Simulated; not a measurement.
Input file for the program:

Input:
```yaml
crystal:
  lattice:
    - [4.77405, 0.0, 0.0]
    - [0.0, 4.77405, 0.0]
    - [0.0, 0.0, 4.77405]
  atoms:
    - { symbol: La, position: [0.0, 0.0, 0.0] }
    - { symbol: In, position: [0.5, 0.0, 0.5] }
    - { symbol: In, position: [0.0, 0.5, 0.5] }
    - { symbol: In, position: [0.5, 0.5, 0.0] }
kpoints:
  mp_grid: { grid: [9, 9, 9] }
hamiltonian:
  xc: r2scan
  pseudopotentials: { kind: paw }
scf:
  occupations: { method: gaussian, width: 0.1 }
relax:
  f_tol: 0.01
  max_steps: 60
  cell: { stress_tol: 0.008 }
output: { eigenvalues: true }
```

Output (shortened):

```
Pseudopotential: La, paw, valence charge 11
Pseudopotential: In, paw, valence charge 13
Functional definition: r2SCAN
Crystal: 4 atoms, lattice volume = 108.808 Å³
Basis set: ecut = 500 eV, 2777 PW (Γ), exchange–correlation on 144×144×144 points (64 copies of the dense FFT grid, shifted against one another)
Bands: 30, of which v1, the nominal top of the filled ones, is band 25 counted from 1 (24 counted from 0)
Symmetry: 48 space group operations
Space group: Pm-3m (ITA 221), of the structure as read, at distance tolerance 4.8e-5 Å
k-points: 35 of 729
SCF iter   1: F=—  HF=-23102.434620 eV  |F-HF|=—  |Δ(HF+E_count)|=         —  Δρ=8.15e-3  dr2=6.71e-2  dr2_τ=1.16e-2  ethr=1.77e-3  ⟨swp⟩=6.1  Hψ=4569  notcnv=0
preconditioner: auto → Kerker (q_TF=auto, 2.397 Å⁻¹)
SCF iter   2: F=—  HF=-23102.508276 eV  |F-HF|=—  |Δ(HF+E_count)|=   7.37e-2  Δρ=3.92e-3  dr2=2.16e-2  dr2_τ=4.57e-4  ethr=1.34e-4  ⟨swp⟩=2.7  Hψ=2390  notcnv=0  defer=20
SCF iter   3: F=—  HF=-23102.504300 eV  |F-HF|=—  |Δ(HF+E_count)|=   3.98e-3  Δρ=6.99e-4  dr2=9.70e-4  dr2_τ=5.71e-5  ethr=4.31e-5  ⟨swp⟩=3.8  Hψ=2204  notcnv=0  defer=21
SCF iter   4: F=—  HF=-23102.504447 eV  |F-HF|=—  |Δ(HF+E_count)|=   1.46e-4  Δρ=2.77e-4  dr2=1.57e-4  dr2_τ=2.19e-6  ethr=1.94e-6  ⟨swp⟩=2.1  Hψ=2065  notcnv=0  defer=20
SCF iter   5: F=—  HF=-23102.504495 eV  |F-HF|=—  |Δ(HF+E_count)|=   4.82e-5  Δρ=8.83e-5  dr2=1.38e-5  dr2_τ=6.39e-8  ethr=3.13e-7  ⟨swp⟩=2.0  Hψ=1908  notcnv=0  defer=20
SCF iter   6: F=—  HF=-23102.504501 eV  |F-HF|=—  |Δ(HF+E_count)|=   6.55e-6  Δρ=2.30e-5  dr2=1.15e-6  dr2_τ=6.67e-9  ethr=2.76e-8  ⟨swp⟩=2.0  Hψ=1906  notcnv=0  defer=20
SCF iter   7: F=—  HF=-23102.504502 eV  |F-HF|=—  |Δ(HF+E_count)|=   1.40e-7  Δρ=8.95e-6  dr2=2.60e-7  dr2_τ=1.31e-9  ethr=2.30e-9  ⟨swp⟩=2.7  Hψ=1941  notcnv=0  defer=20
SCF iter   8: F=-23102.504502 eV  HF=-23102.504502 eV  |F-HF|=1.89e-10  |Δ(HF+E_count)|=   2.47e-8  Δρ=2.32e-6  dr2=5.48e-9  dr2_τ=1.35e-10  ethr=2.00e-10  ⟨swp⟩=10.3  Hψ=5152  notcnv=0
SCF 1 converged in 8 iterations: F = -23102.504502 eV  dr2 = 5.48e-9
relax step   1: F+E_penalty+E_count = -23102.50450164 eV  Δ(F+E_penalty+E_count) = +0.000e0 eV  max|allowed force component| = 0.0 eV/Å  Δτ_max = 0.0000 Å  P = -0.297 GPa  Ω = 108.808 Å³  (8 SCF iters, dr2 threshold 1.00e-7 eV, accepted)
Crystal: 4 atoms, lattice volume = 107.981 Å³
iter 1 solved again at ethr=7.56e-7 eV; its pass at ethr=3.10e-3 eV (dr2=3.78e-4 eV) is discarded
SCF iter   1: F=—  HF=-23102.502001 eV  |F-HF|=—  |Δ(HF+E_count)|=         —  Δρ=3.59e-4  dr2=4.69e-4  dr2_τ=8.74e-4  ethr=7.56e-7  ⟨swp⟩=2.1  Hψ=6283  notcnv=0
preconditioner: auto → Kerker (q_TF=auto, 2.400 Å⁻¹)
SCF iter   2: F=—  HF=-23102.505136 eV  |F-HF|=—  |Δ(HF+E_count)|=   3.13e-3  Δρ=2.66e-4  dr2=2.75e-4  dr2_τ=7.94e-7  ethr=7.56e-7  ⟨swp⟩=2.0  Hψ=1927  notcnv=0
SCF iter   3: F=—  HF=-23102.505067 eV  |F-HF|=—  |Δ(HF+E_count)|=   6.88e-5  Δρ=7.82e-5  dr2=9.30e-6  dr2_τ=1.29e-6  ethr=5.50e-7  ⟨swp⟩=2.0  Hψ=1267  notcnv=0
SCF iter   4: F=—  HF=-23102.505070 eV  |F-HF|=—  |Δ(HF+E_count)|=   3.26e-6  Δρ=4.54e-5  dr2=2.01e-6  dr2_τ=5.89e-8  ethr=1.86e-8  ⟨swp⟩=2.0  Hψ=1927  notcnv=0
SCF iter   5: F=-23102.505071 eV  HF=-23102.505071 eV  |F-HF|=6.51e-8  |Δ(HF+E_count)|=   1.16e-6  Δρ=1.14e-5  dr2=1.87e-7  dr2_τ=2.45e-9  ethr=4.40e-10  ⟨swp⟩=5.5  Hψ=5810  notcnv=0
SCF 2 converged in 5 iterations: F = -23102.505071 eV  dr2 = 1.87e-7
relax step   2: F+E_penalty+E_count = -23102.50507127 eV  Δ(F+E_penalty+E_count) = -5.696e-4 eV  max|allowed force component| = 0.0 eV/Å  Δτ_max = 0.0000 Å  P = +0.122 GPa  Ω = 107.981 Å³  energy of the carried Pulay correction = +1.120e-4 eV  (5 SCF iters, …
Crystal: 4 atoms, lattice volume = 108.221 Å³
iter 1 solved again at ethr=5.89e-8 eV; its pass at ethr=3.10e-3 eV (dr2=2.95e-5 eV) is discarded
SCF iter   1: F=—  HF=-23102.504864 eV  |F-HF|=—  |Δ(HF+E_count)|=         —  Δρ=1.04e-4  dr2=3.75e-5  dr2_τ=7.46e-5  ethr=5.89e-8  ⟨swp⟩=2.3  Hψ=6267  notcnv=0
preconditioner: auto → Kerker (q_TF=auto, 2.399 Å⁻¹)
SCF iter   2: F=—  HF=-23102.505134 eV  |F-HF|=—  |Δ(HF+E_count)|=   2.71e-4  Δρ=7.88e-5  dr2=2.22e-5  dr2_τ=6.53e-8  ethr=5.89e-8  ⟨swp⟩=2.0  Hψ=1927  notcnv=0
SCF iter   3: F=—  HF=-23102.505129 eV  |F-HF|=—  |Δ(HF+E_count)|=   5.52e-6  Δρ=2.26e-5  dr2=6.95e-7  dr2_τ=1.16e-7  ethr=4.43e-8  ⟨swp⟩=2.0  Hψ=1267  notcnv=0
SCF iter   4: F=—  HF=-23102.505129 eV  |F-HF|=—  |Δ(HF+E_count)|=   4.15e-7  Δρ=1.29e-5  dr2=1.50e-7  dr2_τ=5.10e-9  ethr=1.39e-9  ⟨swp⟩=2.0  Hψ=1928  notcnv=0
SCF iter   5: F=-23102.505129 eV  HF=-23102.505129 eV  |F-HF|=4.11e-9  |Δ(HF+E_count)|=   8.55e-8  Δρ=3.03e-6  dr2=1.44e-8  dr2_τ=1.82e-10  ethr=7.48e-11  ⟨swp⟩=7.1  Hψ=4965  notcnv=0
SCF 3 converged in 5 iterations: F = -23102.505129 eV  dr2 = 1.44e-8
relax step   3: F+E_penalty+E_count = -23102.50512948 eV  Δ(F+E_penalty+E_count) = -5.821e-5 eV  max|allowed force component| = 0.0 eV/Å  Δτ_max = 0.0000 Å  P = -0.001 GPa  Ω = 108.221 Å³  energy of the carried Pulay correction = +7.938e-5 eV  (5 SCF iters, …
Crystal: 4 atoms, lattice volume = 108.221 Å³
iter 1 solved again at ethr=1.63e-8 eV; its pass at ethr=3.10e-3 eV (dr2=8.16e-6 eV) is discarded
SCF iter   1: F=—  HF=-23102.505056 eV  |F-HF|=—  |Δ(HF+E_count)|=         —  Δρ=5.97e-6  dr2=1.81e-8  dr2_τ=1.85e-8  ethr=1.63e-8  ⟨swp⟩=4.2  Hψ=7880  notcnv=0
preconditioner: auto → Kerker (q_TF=auto, 2.399 Å⁻¹)
SCF iter   2: F=—  HF=-23102.505059 eV  |F-HF|=—  |Δ(HF+E_count)|=   2.48e-6  Δρ=3.36e-6  dr2=1.05e-8  dr2_τ=8.84e-10  ethr=3.62e-11  ⟨swp⟩=2.7  Hψ=2125  notcnv=0
SCF iter   3: F=—  HF=-23102.505059 eV  |F-HF|=—  |Δ(HF+E_count)|=   7.41e-9  Δρ=8.42e-7  dr2=2.32e-9  dr2_τ=3.04e-11  ethr=2.11e-11  ⟨swp⟩=2.1  Hψ=1454  notcnv=0
SCF iter   4: F=—  HF=-23102.505059 eV  |F-HF|=—  |Δ(HF+E_count)|=  5.06e-10  Δρ=3.00e-7  dr2=1.62e-10  dr2_τ=1.14e-11  ethr=4.64e-12  ⟨swp⟩=2.4  Hψ=1525  notcnv=0
SCF iter   5: F=—  HF=-23102.505059 eV  |F-HF|=—  |Δ(HF+E_count)|=  4.73e-11  Δρ=7.65e-8  dr2=4.73e-12  dr2_τ=6.20e-13  ethr=1.00e-12  ⟨swp⟩=2.0  Hψ=1235  notcnv=0
SCF iter   6: F=-23102.505059 eV  HF=-23102.505059 eV  |F-HF|=1.09e-11  |Δ(HF+E_count)|=  3.64e-12  Δρ=2.25e-8  dr2=6.73e-13  dr2_τ=2.37e-14  ethr=1.00e-12  ⟨swp⟩=7.5  Hψ=5276  notcnv=0
SCF 4 converged in 6 iterations: F = -23102.505059 eV  dr2 = 6.73e-13
relax step   4: F+E_penalty+E_count = -23102.50505891 eV  Δ(F+E_penalty+E_count) = +7.058e-5 eV  max|allowed force component| = 0.0 eV/Å  Δτ_max = 0.0000 Å  P = -0.002 GPa  Ω = 108.221 Å³  stress off target by 1.55e-3 GPa  SCF on the basis re-selected at this …
basis re-selected at this cell: Δ(F+E_penalty+E_count) = +7.058e-5 eV, ΔP = -0.001 GPa vs the last step
the relaxation is at rest under the 48 symmetry operations that the run kept from its start: a minimum is not shown …
SCF converged after 6 iterations
Free energy (F): -23102.505059 eV
Harris-Foulkes:  -23102.505059 eV  (|F-HF|=1.09e-11)
Internal energy: -23102.498902 eV  (E = F + TS)
E sigma→0 (E₀):  -23102.501980 eV
Entropy (-TS):   -0.006157 eV (-1.539 meV/atom)
Fermi energy:    11.181363 eV
--- Per-component energies (eV) ---
  E_band       = -99.428598
  E_kinetic    = 919.529595
  E_local      = -3545.476870  (includes V_loc(G=0)·N_el)
  E_nonlocal   = 1192.433013
  E_hartree    = 1389.418140
  E_xc         = -737.374578
  E_vxc        = -484.434125  (∫ρ·V_xc dr)
  E_paw        = -17984.405669  (= ΣΔE_a)
  E_vpaw       = -991.405920  (= ΣTr[D̂ρ^β])
  E_aug_tail   = 0.000023  (compensation charges beyond the density's cutoff)
  E_vtau       = 31.089403  (kinetic-family band-sum trace: ∫τ·v_τ [+ j·A + Jᵃ·Aᵃ] dr)
  E_ewald      = -4339.587706
  E_core_change = 2.965150  (= ΣΔE_core)
  E_smearing   = -0.006157  (= −TS)
  E_closure    = 0.000000  (closes the sum)
  Σ components = -23102.505059   (vs F -23102.505059, Δ=0.00e0)
  [band-id]    e_kinetic+e_local+e_nonlocal+2·e_hartree+e_vxc+e_vpaw+e_augmentation_tail+e_vtau = -99.428600   (vs E_band -99.428598, Δ=-1.97e-6)
--- Forces (eV/Å), atoms counted from 1 ---
  atom   1  La     0.00000000     0.00000000     0.00000000
  atom   2  In     0.00000000     0.00000000     0.00000000
  atom   3  In     0.00000000     0.00000000     0.00000000
  atom   4  In     0.00000000     0.00000000     0.00000000
  max |Σ_I F_I| component: 0.0 eV/Å
--- Stress (GPa, compression-positive) ---
       -0.001553       0.000000       0.000000
        0.000000      -0.001553       0.000000
        0.000000       0.000000      -0.001553
  P = ⅓ Tr σ = -0.0016 GPa (-0.016 kbar)
--- Band table (eV; the first three rows and the last of 35) ---
  k-point 0: bands = ["-22.5431", "-5.8806", "-5.8806", "-5.8806", "-4.0123", "-4.0123", "-4.0123", "-3.9913", "-3.8567", "-3.8567", "-3.7469", "-3.7469", "-3.7469", "-3.6676", "-3.6676", "-3.5292", "-3.5108", "-3.5108", "-3.5108", "2.2859", "8.1085", …
  k-point 1: bands = ["-22.5425", "-5.9064", "-5.8878", "-5.8878", "-4.0091", "-3.9959", "-3.9959", "-3.9780", "-3.8503", "-3.8471", "-3.7500", "-3.7374", "-3.7374", "-3.6734", "-3.6674", "-3.5365", "-3.5261", "-3.5261", "-3.5108", "2.3965", "7.6416", …
  k-point 2: bands = ["-22.5410", "-5.9698", "-5.9056", "-5.9056", "-4.0007", "-3.9502", "-3.9502", "-3.9421", "-3.8342", "-3.8202", "-3.7583", "-3.7130", "-3.7130", "-3.6914", "-3.6672", "-3.5698", "-3.5698", "-3.5574", "-3.5108", "2.7192", "6.7250", …
  k-point 34: bands = ["-22.5309", "-5.9833", "-5.9743", "-5.9743", "-3.9058", "-3.8957", "-3.8957", "-3.8841", "-3.8500", "-3.8500", "-3.8408", "-3.7230", "-3.7174", "-3.7174", "-3.7016", "-3.7016", "-3.5445", "-3.5445", "-3.5351", "5.7836", "6.1162", …
--- Relaxed structure (3 steps of the walk, 3 accepted, 1 SCFs on fresh bases) ---
  F+E_penalty+E_count = -23102.50505891 eV   max|allowed force component| = 0.0 eV/Å   (the final SCF, on the basis selected at the relaxed cell)
  cell:  # Å, volume = 108.2208 Å³
    - [4.765446569124547, 0.0, 0.0]
    - [0.0, 4.765446569124547, 0.0]
    - [0.0, 0.0, 4.765446569124547]
  atoms:
    - { symbol: La, position: [0.0, 0.0, 0.0] }
    - { symbol: In, position: [0.5, 0.0, 0.5] }
    - { symbol: In, position: [0.0, 0.5, 0.5] }
    - { symbol: In, position: [0.5, 0.5, 0.0] }
```

Cost: roughly 60 core-seconds on shared cores.

The first step of the workflow began from a Materials Project structure, measured or hypothetical; the Crystallography Open Database copy checked does not list it. The cell is that of LaIn₃ in the ordered AuCu₃ type: La on the corners and In on the face centres of a cube. The r²SCAN relaxation kept the symmetry of its start; whether a distortion lowers the energy is not shown. Spin–orbit coupling is left out wherever it is not named.

Potentials: the later of the program's two PAW sets.

The program is a plane-wave DFT code.
